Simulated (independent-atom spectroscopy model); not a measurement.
## Photoelectron survey of Mn₃GeC

Material: Mn₃GeC, density 7.094 g/cm³ (from a cell in the Crystallography Open Database). Simulated without chemical shifts from Dirac-Slater cross sections, dipole angular factors and TPP-2M paths; analyser transmission is flat. The TPP-2M gap parameter is set to 0, which shortens the paths if the solid is an insulator. Listed are full shells bound by more than 14 eV, with kinetic energy above 150 eV and area above 1 % of the strongest (a doublet is listed only if both partners pass the cuts on binding and kinetic energy, and then whole if its stronger partner passes 1 %); Auger lines and the 2s levels of N, O and F are left out, and shallow levels are bands in real solids.

Conditions: photon energy 1253.6 eV, 54.7° between source and analyser.

Peaks as binding energy (eV) (assignment, relative intensity): 29.2 (Ge 3d5/2, 5.8), 29.8 (Ge 3d3/2, 4.0), 47.2 (Mn 3p, 25.2), 82.3 (Mn 3s, 10.6), 120.8 (Ge 3p3/2, 12.9), 124.9 (Ge 3p1/2, 6.7), 180.1 (Ge 3s, 5.9), 284.2 (C 1s, 5.3), 638.7 (Mn 2p3/2, 100.0), 649.9 (Mn 2p1/2, 50.9), 769.1 (Mn 2s, 34.3).

Q: How do the shares of the listed intensity compare with the atomic fractions?

A: Mn: 84.5 % of the intensity, 60.0 % of the atoms; Ge: 13.5 % of the intensity, 20.0 % of the atoms; C: 2.0 % of the intensity, 20.0 % of the atoms. Subshell cross sections and mean free paths differ from peak to peak.
